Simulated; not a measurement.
**K4YSn: balancing the decomposition**

Method: DFT PBE, scalar-relativistic, plane waves, PAW. Settings: cutoff 420 eV, Γ-centred meshes spaced at most about 0.3 Å⁻¹, and about 0.25 Å⁻¹ or finer for metals (2π included), Gaussian smearing. No spin polarisation.

Energies over the elements count from the elements' standard structures at the same level, with no fitted energy shifts. The references include grey tin.

These are static total energies at zero pressure.

A trial structure of K4YSn (reached from: ZrTiS4 type (P-3m1); relaxed: space group P-3m1 (No. 164), a = 3.932 Å, c = 21.302 Å) has a formation energy of 0.259 eV/atom. At its composition the lowest mixture among the elements and 13 reference phases computed alike (others may be missing) consists of these:

| phase | source | ΔE_f (eV/atom) |
| --- | --- | --- |
| K (solid) | element | -0.001 |
| KSn (I4_1/acd) | Materials Project | -0.302 |
| Y5Sn4 (Pnma) | Materials Project | -0.791 |

The lowest database cell of K (-0.001) lies slightly below the reference, hence the non-zero entry.

Q: Write the balanced decomposition and find its energy per atom, per formula unit and per mole of formula units.

A: Balancing K, Y and Sn gives 5 K4YSn → 19 K + KSn + Y5Sn4. The left side holds 30 atoms, and the products take 19/30 (K), 2/30 (KSn) and 9/30 (Y5Sn4) of them. The mixture therefore lies at 19/30 × (-0.001) + 2/30 × (-0.302) + 9/30 × (-0.791) = -0.258 eV/atom. The reaction energy is -0.258 − (0.259) = -0.517 eV/atom. Times 6 atoms that is -3.102 eV per K4YSn, and times 96.485 it is -299 kJ per mole of K4YSn. Decomposition is downhill, so the trial structure is unstable against this mixture.
